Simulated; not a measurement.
ZrN in space group Pm-3m (No. 221; Zr on 3c, N on 3d) at seven volumes, plane-wave PAW PBEsol, scaled uniformly. One row is withheld.

| V (Å³/atom) | P (GPa) |
|---|---|
| 13.202 | 21.32 |
| 13.637 | 13.13 |
| 14.072 | 6.08 |
| 14.507 | 0.00 |
| 14.943 | -5.23 |
| 15.378 | -9.73 |
| 15.813 | ? |

Problem. Fit the shown pressures and predict the withheld one.

Solution. Third-order Birch–Murnaghan: P = (3/2)B₀(x^(7/2) − x^(5/2))[1 + (3/4)(B′ − 4)(x − 1)] with x = (V₀/V)^(2/3). Least squares on the six rows gives V₀ = 14.508 Å³/atom, B₀ = 187.5 GPa, B′ = 3.96. At V = 15.813, x = 0.9442 and P = -13.62 GPa. The run itself gave -13.60 GPa.

The start of the workflow was typed in or built on a structure type; neither database checked (COD, Materials Project) lists it. It is not the phase usual at ambient conditions (space group No. 225). The PBEsol relaxation kept the symmetry of its start; whether a distortion lowers the energy is not shown. The run is not spin-polarised. The volume moved by 17 % from the start of the relaxation.

Potentials: the earlier of the program's two PAW sets. The files were generated under PBE; for other functionals the program regenerates the frozen cores, and for LDA and PBEsol the local potential too.
